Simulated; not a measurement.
# Polymorphs of RbAlF₄

9 relaxations of RbAlF4 ended in 5 distinct structures. Level of theory: r2SCAN (plane waves to 500 eV, PAW, scalar-relativistic).

| # | space group | Pearson | type | E − E(lowest) (eV/atom) | V (Å³/atom) | gap (eV, no SOC) | runs ending here | spin order |
|---|---|---|---|---|---|---|---|---|
| 1 | P4/mbm | tP12 | – | 0.000 | 13.69 | 8.19 | 1 | non-magnetic |
| 2 | P4/mmm | tP6 | – | 0.004 | 13.98 | 8.06 | 4 | non-magnetic |
| 3 | I4₁/amd | tI24 | AFLOW prototype A4BC_tI24_141_h_b_a (as in ZrSiO4) | 0.103 | 19.75 | 7.79 | 1 | non-magnetic |
| 4 | P6/mmm | hP6 | – | 1.666 | 12.40 | 1.24 | 2 | non-magnetic |
| 5 | P4/mmm | tP6 | – | 2.75 | 27.53 | 0.00 | 1 | ferromagnetic |

P4/mbm, tP12, non-magnetic is the lowest among the structures calculated here.

RbAlF4 is modelled in the tetragonal space group P4/mbm (No. 127), Pearson symbol tP12. Cell: a = 5.1120 Å, b = 5.1120 Å, c = 6.2876 Å, α = 90.00°, β = 90.00°, γ = 90.00°. Rb on 2c is coordinated by 8 F at 2.905 Å. Al on 2a has 6 F at 1.763–1.836 Å (octahedral). F1 on 4e is surrounded by 1 Al at 1.763 Å and 4 Rb at 2.905 Å. F2 on 4g is surrounded by 2 Al at 1.836 Å (bent). (Neighbours: up to the widest gap in distance over summed covalent radii, below 1.35, at either atom; cation-cation and far metal-metal contacts left out.)

Each run could gain symmetry but not lose that of its start, so entries can be saddle points. From databases, or of a type measured for this composition: P4/mbm, tP12, non-magnetic; P4/mmm, tP6, non-magnetic; the others are generated cells (placed on structure types, drawn at random, substituted or restacked) that were not matched to a known phase here. Each structure is listed in the lowest spin state found for it. Static energies at zero pressure. The runs use different k-meshes, so differences are rounded accordingly. Spin states reached: non-magnetic, ferromagnetic; non-magnetic ones ran without spin or lost their moments; spin orders were not searched systematically. Gaps of cells over 8 atoms come from the SCF mesh and high-symmetry points alone.
